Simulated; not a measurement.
An input:

Input:
```yaml
crystal:
  lattice:
    - [7.3078100014, 1.7352957859, 0.0]
    - [-7.3078100014, 1.7352957859, 0.0]
    - [-2.6953372698, 0.0, 8.9984418107]
  atoms:
    - { symbol: Ge, position: [0.0837917684, 0.9162082316, 0.2980120202] }
    - { symbol: Ge, position: [0.9162082316, 0.0837917684, 0.7019879798] }
    - { symbol: Pd, position: [0.3887823907, 0.6112176093, 0.0287055539] }
    - { symbol: Pd, position: [0.6112176093, 0.3887823907, 0.9712944461] }
    - { symbol: S, position: [0.6266046873, 0.3733953127, 0.4522888408] }
    - { symbol: S, position: [0.3733953127, 0.6266046873, 0.5477111592] }
    - { symbol: S, position: [0.1724287381, 0.8275712619, 0.1391392678] }
    - { symbol: S, position: [0.8275712619, 0.1724287381, 0.8608607322] }
    - { symbol: S, position: [0.9248804856, 0.0751195144, 0.2028631968] }
    - { symbol: S, position: [0.0751195144, 0.9248804856, 0.7971368032] }
kpoints:
  mp_grid: { grid: [8, 8, 3] }
hamiltonian:
  xc: r2scan
  pseudopotentials: { kind: paw }
scf:
  occupations: { method: gaussian, width: 0.01 }
relax:
  f_tol: 0.01
  max_steps: 60
  cell: { stress_tol: 0.008 }
output: { eigenvalues: true }
```

Task: How many symmetry operations and irreducible k-points will the run report?

Result: 4 operations, 57 of 192 k-points.

Task: With a cutoff of 500 eV, how many plane waves at Γ?

Result: 5821.

It took very roughly 14 core-minutes on shared server cores.

Space group C2/m. The workflow started from a Materials Project entry (that database holds measured and hypothetical structures alike); the Crystallography Open Database copy checked does not list it. Its standing as an ambient phase is unchecked. Symmetry was held in the r²SCAN relaxation; whether a distortion lowers the energy is not shown. No spin polarisation was allowed. A crystal of weakly bound chains computed without a dispersion correction: the cell and the soft elastic constants depend strongly on that.

Potentials: the later of the program's two PAW sets.

The program is a plane-wave DFT code.
